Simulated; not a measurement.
Input file for the program:

Input:
```yaml
crystal:
  lattice:
    - [3.2994549301, 0.0, 0.0]
    - [0.0, 3.2994549301, 0.0]
    - [0.0, 0.0, 3.2994549301]
  atoms:
    - { symbol: Mo, position: [0.0, 0.0, 0.0] }
    - { symbol: Zr, position: [0.5, 0.5, 0.5] }
kpoints:
  mp_grid: { grid: [9, 9, 9] }
  band_path:
    path:
      - [[0.0, 0.0, 0.0], [0.0, 0.5, 0.0], [0.5, 0.5, 0.0], [0.0, 0.0, 0.0], [0.5, 0.5, 0.5], [0.0, 0.5, 0.0]]  # Γ-X-M-Γ-R-X
      - [[0.5, 0.5, 0.5], [0.5, 0.5, 0.0]]  # R-M
    npoints: 12
basis: { xc_grid: 2 }
hamiltonian:
  xc: pbesol
  pseudopotentials: { paw: { folder: ./paw }, kind: paw_fr }
magnetization: { noncollinear: true, spin_orbit: true }
scf:
  n_extra_bands: 12
  convergence: { dr2_threshold: 0.0000000001 }
  occupations: { method: gaussian, width: 0.05 }
output: { eigenvalues: true }
```

Output (shortened):

```
Pseudopotentials: kind: paw_fr
Pseudopotential: Mo, paw, valence charge 14
Pseudopotential: Zr, paw, valence charge 12
Functional definition: PBEsol
non-collinear run that drives no moment, with spin-orbit …
Crystal: 2 atoms, lattice volume = 35.919 Å³
Basis set: ecut = 420 eV, 739 PW (Γ), exchange–correlation on 48×48×48 points (8 copies of the dense FFT grid, shifted against one another)
Bands: 38, of which v1, the nominal top of the filled ones, is band 26 counted from 1 (25 counted from 0)
Symmetry: 48 space group operations + 48 with time reversal
k-points: 35 of 729
Projection manifold: j_resolved (fully-relativistic pseudo-atomic orbitals)
PAW frozen core: Mo, regenerated for the run's functional, and the local potential with it
PAW frozen core: Zr, regenerated for the run's functional, and the local potential with it
Initial density: superposition of atomic densities (chi_scale 0.1, normalization cell, long waves kept (reshape's long-wave potential 0.00 eV rms))
Initial wavefunctions: pseudopotential atomic-orbital guess
Eigensolver: davidson
Functional: x = pbesol(κ = 0.804, μ = 0.12345679012345678), c = pbesol(β = 0.046)
SCF iter   1: F=—  HF=-9032.448842 eV  |F-HF|=—  |Δ(HF+E_count)|=         —  Δρ=1.84e-1  dr2=2.50e1  dr2_m=0.00e0 (ungated)  ethr=3.10e-3  |M|=0.00e0 ∫|m|=0.00e0 μB  |m|>n=0.0e0 m-floor=0.0e0 τ_xc=0.0e0  β_m=0.30  ⟨swp⟩=5.5  Hψ=3014  notcnv=0  defer=16
all-band conjugate gradients solve this SCF's bands
preconditioner: auto → none
SCF iter   2: F=—  HF=-9028.741621 eV  |F-HF|=—  |Δ(HF+E_count)|=    3.71e0  Δρ=8.28e-2  dr2=4.51e0  dr2_m=0.00e0 (ungated)  ethr=3.10e-3  |M|=0.00e0 ∫|m|=0.00e0 μB  |m|>n=0.0e0 m-floor=0.0e0 τ_xc=0.0e0  β_m=0.41  ⟨swp⟩=2.8  Hψ=1386  notcnv=0  defer=188
SCF iter   3: F=—  HF=-9027.992280 eV  |F-HF|=—  |Δ(HF+E_count)|=   7.49e-1  Δρ=2.03e-2  dr2=1.40e-1  dr2_m=0.00e0 (ungated)  ethr=3.10e-3  |M|=0.00e0 ∫|m|=0.00e0 μB  |m|>n=0.0e0 m-floor=0.0e0 τ_xc=0.0e0  β_m=0.45  ⟨swp⟩=3.0  Hψ=1248  notcnv=0  defer=188
SCF iter   4: F=—  HF=-9028.000335 eV  |F-HF|=—  |Δ(HF+E_count)|=   8.06e-3  Δρ=7.64e-3  dr2=9.67e-3  dr2_m=0.00e0 (ungated)  ethr=5.40e-4  |M|=0.00e0 ∫|m|=0.00e0 μB  |m|>n=0.0e0 m-floor=0.0e0 τ_xc=0.0e0  β_m=0.55  ⟨swp⟩=2.5  Hψ=964  notcnv=0  defer=172
SCF iter   5: F=—  HF=-9028.007130 eV  |F-HF|=—  |Δ(HF+E_count)|=   6.79e-3  Δρ=1.60e-3  dr2=1.15e-3  dr2_m=0.00e0 (ungated)  ethr=3.72e-5  |M|=0.00e0 ∫|m|=0.00e0 μB  |m|>n=0.0e0 m-floor=0.0e0 τ_xc=0.0e0  β_m=0.64  ⟨swp⟩=2.1  Hψ=1048  notcnv=0  defer=172
SCF iter   6: F=—  HF=-9028.006944 eV  |F-HF|=—  |Δ(HF+E_count)|=   1.86e-4  Δρ=2.94e-4  dr2=5.59e-5  dr2_m=0.00e0 (ungated)  ethr=4.41e-6  |M|=0.00e0 ∫|m|=0.00e0 μB  |m|>n=0.0e0 m-floor=0.0e0 τ_xc=0.0e0  β_m=0.72  ⟨swp⟩=2.4  Hψ=883  notcnv=0  defer=172
SCF iter   7: F=—  HF=-9028.006935 eV  |F-HF|=—  |Δ(HF+E_count)|=   8.67e-6  Δρ=1.94e-5  dr2=6.12e-8  dr2_m=0.00e0 (ungated)  ethr=2.15e-7  |M|=0.00e0 ∫|m|=0.00e0 μB  |m|>n=0.0e0 m-floor=0.0e0 τ_xc=0.0e0  β_m=0.79  ⟨swp⟩=1.9  Hψ=668  notcnv=0  defer=172
SCF iter   8: F=—  HF=-9028.006935 eV  |F-HF|=—  |Δ(HF+E_count)|=   1.84e-7  Δρ=7.46e-6  dr2=3.00e-8  dr2_m=0.00e0 (ungated)  ethr=2.35e-10  |M|=0.00e0 ∫|m|=0.00e0 μB  |m|>n=0.0e0 m-floor=0.0e0 τ_xc=0.0e0  β_m=0.75  ⟨swp⟩=2.1  Hψ=1003  notcnv=0  defer=172
SCF iter  10: F=-9028.006935 eV  HF=-9028.006935 eV  |F-HF|=1.82e-12  |Δ(HF+E_count)|=  7.42e-10  Δρ=5.29e-8  dr2=6.94e-13  dr2_m=0.00e0 (ungated)  ethr=1.00e-12  |M|=0.00e0 ∫|m|=0.00e0 μB  |m|>n=0.0e0 m-floor=0.0e0 τ_xc=0.0e0  ⟨swp⟩=8.2  Hψ=2737  notcnv=0
SCF 1 converged in 10 iterations: F = -9028.006935 eV  dr2 = 6.94e-13
NSCF: frozen V_eff on 74 k-points
SCF converged after 10 iterations
Magnetization: |M| = 0.0000 μB,  M = (+0.0000, +0.0000, +0.0000) μB
Absolute magnetization: 0.0000 μB (∫|m|)
  site 0: m = (+0.0000, +0.0000, +0.0000) μB, |m| = 0.0000 μB  (R = 1.18 Å)
  site 1: m = (+0.0000, +0.0000, +0.0000) μB, |m| = 0.0000 μB  (R = 1.18 Å)
Free energy (F): -9028.006935 eV
Harris-Foulkes:  -9028.006935 eV  (|F-HF|=1.82e-12)
Internal energy: -9028.001461 eV  (E = F + TS)
E sigma→0 (E₀):  -9028.004198 eV
Entropy (-TS):   -0.005475 eV (-2.737 meV/atom)
Fermi energy:    17.563760 eV
--- Per-component energies (eV) ---
  E_band       = -135.073593
  E_kinetic    = 742.302649
  E_local      = -1374.326218  (includes V_loc(G=0)·N_el)
  E_nonlocal   = 228.997939
  E_hartree    = 464.160736
  E_xc         = -329.572452
  E_vxc        = -402.578123  (∫ρ·V_xc dr)
  E_paw        = -6066.911670  (= ΣΔE_a)
  E_vpaw       = -257.791341  (= ΣTr[D̂ρ^β])
  E_aug_tail   = 0.000021  (compensation charges beyond the density's cutoff)
  E_ewald      = -2693.029350
  E_core_change = 0.376884  (= ΣΔE_core)
  E_smearing   = -0.005475  (= −TS)
  E_closure    =  0.000000  (closes the sum)
  Σ components = -9028.006935   (vs F -9028.006935, Δ=0.00e0)
  [band-id]    e_kinetic+e_local+e_nonlocal+2·e_hartree+e_vxc+e_vpaw+e_augmentation_tail = -135.073602   (vs E_band -135.073593, Δ=-8.68e-6)
--- Band table (eV; the first three rows and the last of 35) ---
  k-point 0: bands = ["-42.3864", "-42.3864", "-30.0067", "-30.0067", "-18.1994", "-18.1994", "-15.6965", "-15.6965", "-15.6965", "-15.6965", "-9.1603", "-9.1603", "-7.3767", "-7.3767", "-7.3767", "-7.3767", "11.7651", "11.7651", "13.8563", "13.8563", "13.8563", "13.8563", "17.7755", "17.7755", "17.7755", "17.7755", "17.8999", "17.8999", "21.0330", "21.0330", "21.0330", "21.0330", "23.7676", "23.7676", "23.7676", "23.7676", "23.9205", "23.9205"]
  k-point 1: bands = ["-42.3849", "-42.3849", "-30.0037", "-30.0037", "-18.2022", "-18.2022", "-15.7069", "-15.7069", "-15.6926", "-15.6926", "-9.1781", "-9.1781", "-7.4197", "-7.4197", "-7.3783", "-7.3783", "12.0260", "12.0260", "13.9895", "13.9895", "14.0778", "14.0778", "17.7424", "17.7424", "17.7980", "17.7980", "17.9435", "17.9435", "20.6522", "20.6522", "21.1602", "21.1602", "22.8023", "22.8023", "22.9484", "22.9484", "23.6009", "23.6009"]
  k-point 2: bands = ["-42.3809", "-42.3809", "-29.9961", "-29.9961", "-18.2094", "-18.2094", "-15.7329", "-15.7329", "-15.6829", "-15.6829", "-9.2260", "-9.2260", "-7.5229", "-7.5229", "-7.3823", "-7.3823", "12.7533", "12.7533", "14.3823", "14.3823", "14.6497", "14.6497", "17.6876", "17.6876", "17.7725", "17.7725", "18.1966", "18.1966", "19.7007", "19.7007", "21.3887", "21.3887", "21.4693", "21.4693", "21.5521", "21.5521", "23.0184", "23.0184"]
  k-point 34: bands = ["-42.3508", "-42.3508", "-29.9071", "-29.9071", "-18.3025", "-18.3025", "-15.8278", "-15.8278", "-15.8252", "-15.8252", "-9.4915", "-9.4915", "-7.7906", "-7.7906", "-7.7859", "-7.7859", "15.9491", "15.9491", "16.2259", "16.2259", "16.3128", "16.3128", "16.8026", "16.8026", "16.9273", "16.9273", "16.9675", "16.9675", "20.4009", "20.4009", "20.4104", "20.4104", "23.3932", "23.3932", "23.3952", "23.3952", "26.1648", "26.1648"]
  band table: 38 of 38 bands, residual norms ≤ 1.0e-3 eV
```

Cost: very roughly 27 core-seconds on shared cores.

Space group Pm-3m (CsCl type). The start of the workflow was typed in or built on a structure type; neither database checked (COD, Materials Project) lists it. Whether it is the stable phase at ambient conditions was not checked. The cell was relaxed with PBEsol under the symmetry of its start; of distortions, only those at the zone centre were tested. The run is not spin-polarised.

Potentials: the earlier of the program's two PAW sets. The files were generated under PBE; for other functionals the program regenerates the frozen cores, and for LDA and PBEsol the local potential too.

The program is a plane-wave DFT code.
